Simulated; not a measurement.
YN (rock salt), relaxed and computed with several functionals (plane waves, PAW).

| functional | a (Å) | gap (eV) | B₀ by P(V) fit (GPa) |
|---|---|---|---|
| HSE06 | 4.882 | 1.08 | 172 |
| r²SCAN | 4.896 | 0.58 | 169 |
| PBE | … | … | … |

### Question
Complete the blanks.

### Answer

- PBE, a (Å): 4.906
- PBE, gap (eV): 0.21
- PBE, B₀ by P(V) fit (GPa): 159

All cells were relaxed under the symmetry of their starts (and spin orders); stability against distortions was not tested throughout. Rows with no word on spin ran without spin polarisation. Spin–orbit coupling is left out wherever it is not named.

Potentials: the later of the program's two PAW sets.

The program is a plane-wave DFT code.
